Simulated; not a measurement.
ScOF (space group P4/nmm)

```xyz
12
Lattice="3.5356 0.0000 0.0000 0.0000 3.5356 0.0000 0.0000 0.0000 10.0556" Properties=species:S:1:pos:R:3 pbc="T T T"
Sc     1.7678     0.0000     3.5643
Sc     1.7678     0.0000     8.5922
Sc     0.0000     1.7678     1.4635
Sc     0.0000     1.7678     6.4913
O      0.0000     0.0000     2.5139
O      0.0000     0.0000     7.5417
O      1.7678     1.7678     2.5139
O      1.7678     1.7678     7.5417
F      1.7678     1.7678     0.0000
F      1.7678     1.7678     5.0278
F      0.0000     0.0000     0.0000
F      0.0000     0.0000     5.0278
```

A phonon eigenvector at Z = (0.0, 0.0, 0.5) is frozen into this cell: atom i moves by Q times the vector below, so Q is the largest atomic displacement, in Å. The cell is held. (q is in reciprocal vectors of the primitive cell; the cell shown is doubled to hold the pattern.)

```
atom      x      y       z
----  -----  -----  ------
O5    0.000  0.000  -1.000
O6    0.000  0.000   1.000
O7    0.000  0.000   1.000
O8    0.000  0.000  -1.000
```

Atoms not listed stay in place.

Computed with LDA (plane waves to 420 eV, PAW, scalar-relativistic). k mesh 9×9×4 (Γ-centred), Fermi-Dirac smearing 0.05 eV. The energy includes the smearing's −TS. ScOF is run without spin polarisation. ScOF was relaxed with its symmetry unable to fall, and this structure is a saddle, not a minimum: it has imaginary phonons at q = (0.5, 0.5, 0.0). The PAW data are the program's earlier set. This structure of ScOF comes from the Materials Project and wasn't matched to a measured cell, so whether it has been observed is unchecked. The zero of ΔE is the undisplaced structure.

Problem. Predict the ΔE (meV/cell) at Q (Å) = -0.233, -0.047, 0.093, 0.233, 0.280.

Solution. 
| Q (Å) | ΔE (meV/cell) |
|---|---|
| -0.233 | 1104 |
| -0.047 | 41 |
| 0.093 | 167 |
| 0.233 | 1104 |
| 0.280 | 1629 |

(For displaced atoms, the force is minus the slope of the energy, and its curvature is a force constant, which sets phonon frequencies.)
